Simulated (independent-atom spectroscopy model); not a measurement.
## X-ray reflectivity of Ni / LiF / ZnSe / WSe₂ / SrTiO₃

Model calculation of the specular X-ray reflectivity by Parratt recursion with Névot-Croce roughness and Henke factors; no beam divergence or background; θ is the grazing angle of incidence, not 2θ. Photon energy 8047.8 eV; layers from the top.

```csv
layer,density (g/cm³),thickness (nm),roughness of its top (nm)
Ni,8.12,36.7,0.89
LiF,2.42,4.05,0.88
ZnSe,4.79,2.89,0.67
WSe₂,9.09,12.5,0.62
SrTiO₃,5.12,substrate,0.87
```

(θ (°), log₁₀ R): (0.070, 0.00), (0.090, 0.00), (0.110, -0.01), (0.130, -0.01), (0.150, -0.01), (0.170, -0.01), (0.190, -0.01), (0.210, -0.01), (0.230, -0.01), (0.250, -0.02), (0.270, -0.02), (0.290, -0.02), (0.310, -0.03), (0.330, -0.03), (0.350, -0.05), (0.370, -0.07), (0.390, -0.24), (0.410, -0.46), (0.430, -0.42), (0.450, -2.30), (0.470, -0.78), (0.490, -0.94), (0.510, -1.62), (0.530, -2.31), (0.550, -1.27), (0.570, -1.22), (0.590, -1.88), (0.610, -2.57), (0.630, -1.73), (0.650, -1.86), (0.670, -2.32), (0.690, -2.32), (0.710, -2.59), (0.730, -2.99), (0.750, -2.30), (0.770, -2.19), (0.790, -2.56), (0.810, -3.54), (0.830, -3.09), (0.850, -2.82), (0.870, -2.69), (0.890, -2.65), (0.910, -2.98), (0.930, -4.78), (0.950, -3.00), (0.970, -2.63), (0.990, -2.74), (1.010, -3.39), (1.030, -4.22), (1.050, -3.26), (1.070, -3.16), (1.090, -3.40), (1.110, -3.85), (1.130, -4.42), (1.150, -4.22), (1.170, -3.73), (1.190, -3.64), (1.210, -3.99), (1.230, -5.06), (1.250, -4.11)

The reflectivity stays below one half from 0.41° on. Away from its ends the grid shows 10 minima deeper than 0.02 in log₁₀ R, and log₁₀ R is -4.1 at 1.25°. Above the critical angle this step would barely resolve the fastest fringes.
